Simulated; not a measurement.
**Is this InGaAs₂ stable against decomposition?**

These are results of DFT PBE+D3(BJ), scalar-relativistic, plane waves, PAW, not measurements. Settings: cutoff 420 eV, Γ-centred meshes spaced at most about 0.3 Å⁻¹, and about 0.25 Å⁻¹ or finer for metals (2π included), Gaussian smearing. No spin polarisation.

Formation energies are uncorrected and refer to the elements' standard structures at the same level.

Temperature and zero-point effects are left out.

The competitors are the elements and 4 reference phases of this chemical system (from databases or known types: GaAs, In3As, InAs, InGaAs2), relaxed at the same level; other known phases may be missing.

The candidate was reached from: two kinds of sheet as a bilayer. The sheet is periodic along a and b; c holds vacuum.

```yaml
crystal:
  periodic: [true, true, false]
  lattice:
    - [4.33332, 0.00000, 0.00000]
    - [0.00000, 4.33332, 0.00000]
    - [0.00000, 0.00000, 43.42922]
  atoms:
    - { symbol: In, position: [0.00000, 0.00000, 0.20862] }
    - { symbol: In, position: [0.50000, 0.50000, 0.20862] }
    - { symbol: Ga, position: [0.50000, 0.50000, 0.34998] }
    - { symbol: Ga, position: [0.00000, 0.00000, 0.34998] }
    - { symbol: As, position: [0.00000, 0.50000, 0.24856] }
    - { symbol: As, position: [0.50000, 0.00000, 0.16910] }
    - { symbol: As, position: [0.00000, 0.50000, 0.31695] }
    - { symbol: As, position: [0.50000, 0.00000, 0.38296] }
```

**Question.** Is it stable, and against what?

**Answer.** Not stable. Its formation energy is 0.197 eV/atom. The lowest competing mixture at this composition is this:

```csv
phase,space group,source,share of atoms,ΔE_f (eV/atom)
GaAs,F-43m (No. 216),COD,0.5000,-0.312
InAs,F-43m (No. 216),Materials Project,0.5000,-0.175
```

The mixture lies at -0.243 eV/atom, and the candidate lies 0.44 eV/atom above it. The rivals are bulk phases, so the margin includes the cost of making a free sheet.
